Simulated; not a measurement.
LiBeSb in space group P6_3mc (No. 186; Li on 2a, Be on 2b, Sb on 2b) at seven volumes, the unnamed program at the r²SCAN level (PAW), shape and atoms relaxed at each. One row is withheld.

```
V (Å³/atom)  P (GPa)  gap on the k-mesh (eV)
-----------  -------  ----------------------
15.401          6.59                    1.04
15.909          4.06                    1.07
16.417          1.88                    1.10
16.925          0.00                    1.13
17.432         -1.62                    1.15
17.940         -3.01                    1.17
18.448             ?                       ?
```

Fit the shown pressures and predict the withheld one.

P = (3/2)B₀(x^(7/2) − x^(5/2))[1 + (3/4)(B′ − 4)(x − 1)] with x = (V₀/V)^(2/3). Least squares on the six rows gives V₀ = 16.925 Å³/atom, B₀ = 58.0 GPa, B′ = 3.93. At V = 18.448, x = 0.9442 and P = -4.22 GPa. The run itself gave -4.21 GPa.

Do the same for the gap.

A parabola in y = ln(V/V₀) gives E_g = 1.13 + (0.8)y + (-1)y² eV; at y = 0.0862 that is 1.19 eV. The run gave 1.20 eV.

The first step of the workflow began from a Materials Project structure, measured or hypothetical; the Crystallography Open Database files this formula in space group No. 186, but the cells were not matched. Whether it is the stable phase at ambient conditions was not checked. The cell was relaxed with r²SCAN under the symmetry of its start; of distortions, only those at the zone centre were tested. Scalar-relativistic: spin–orbit coupling is off unless named, which matters more the heavier the elements.

Potentials: the later of the program's two PAW sets.
